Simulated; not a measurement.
TiH₂ (space group I4/mmm)

```
TiH2
1.0
   -1.59929     1.59929     2.10888
    1.59929    -1.59929     2.10888
    1.59929     1.59929    -2.10888
Ti H
1 2
Direct
  0.00000   0.00000   0.00000
  0.25000   0.75000   0.50000
  0.75000   0.25000   0.50000
```

E(V) scan at fixed shape, V₀ the volume above. Symmetry pins the atoms to their sites.

Level of theory: PBE (plane waves to 420 eV, PAW, scalar-relativistic). k mesh 20×20×20 (Γ-centred), Fermi-Dirac smearing 0.05 eV. Energies are smeared free energies. With the shape held, the modulus is that of even scaling; a crystal free to change shape is softer. This is one of several known forms of TiH2; the measured ambient cells at hand have space group No. 225. TiH2 is run without spin polarisation. TiH2 was relaxed with its symmetry unable to fall. ΔE is measured from the relaxed starting cell. The last digit holds for this mesh only.

```tsv
V (Å³/atom)	ΔE (meV/atom)
6.041	107.8
6.271	64.9
6.501	34.4
6.732	14.5
6.962	3.4
7.192	0.0
7.422	3.1
7.652	11.7
7.882	25.1
8.112	42.5
8.343	63.3
```

What is the fitted pressure derivative B₀′?

3.9.

What bulk modulus at fixed cell shape B₀ follows from a third-order Birch-Murnaghan fit?

141 GPa. Check by three points about V = 7.192 Å³/atom, step 0.460: d²E/dV² ≈ (14 − 2·0 + 12) meV / 0.460² = 0.123 eV/Å⁶, and V·d²E/dV² × 160.2 = 141 GPa.

(Under strain, the slope of the energy per volume gives the stress and its curvature an elastic modulus.)
